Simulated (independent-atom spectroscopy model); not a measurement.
# X-ray reflectivity of Ir / Pt / SrTiO₃

Simulated: specular X-ray reflectivity by Parratt recursion with Névot-Croce roughness and Henke factors; no beam divergence or background; θ is the grazing angle of incidence, not 2θ. Photon energy 10000 eV; layers from the top.

```
 layer  density (g/cm³)  thickness (nm)  roughness of its top (nm)
    Ir            19.37              19                       0.92
    Pt            18.74            2.78                       0.43
SrTiO₃             5.12       substrate                       0.53
```

(θ (°), log₁₀ R): (0.090, -0.01), (0.130, -0.02), (0.170, -0.03), (0.210, -0.04), (0.250, -0.05), (0.290, -0.06), (0.330, -0.08), (0.370, -0.10), (0.410, -0.16), (0.450, -0.47), (0.490, -0.83), (0.530, -1.33), (0.570, -1.54), (0.610, -1.47), (0.650, -2.47), (0.690, -2.06), (0.730, -1.99), (0.770, -2.86), (0.810, -2.83), (0.850, -2.43), (0.890, -2.85), (0.930, -4.73), (0.970, -3.00), (1.010, -2.98), (1.050, -3.76), (1.090, -4.00), (1.130, -3.38), (1.170, -3.54), (1.210, -4.38), (1.250, -4.11), (1.290, -3.80), (1.330, -4.04), (1.370, -4.64), (1.410, -4.40), (1.450, -4.25), (1.490, -4.49), (1.530, -4.89), (1.570, -4.76), (1.610, -4.70), (1.650, -4.93), (1.690, -5.20), (1.730, -5.16), (1.770, -5.16), (1.810, -5.36), (1.850, -5.56), (1.890, -5.56), (1.930, -5.61), (1.970, -5.78), (2.010, -5.92), (2.050, -5.95), (2.090, -6.02), (2.130, -6.15), (2.170, -6.25), (2.210, -6.31), (2.250, -6.38), (2.290, -6.48), (2.330, -6.57), (2.370, -6.64), (2.410, -6.72), (2.450, -6.82)

The reflectivity stays below one half from 0.45° on. Away from its ends the grid shows 9 minima deeper than 0.02 in log₁₀ R, and log₁₀ R is -6.8 at 2.45°.
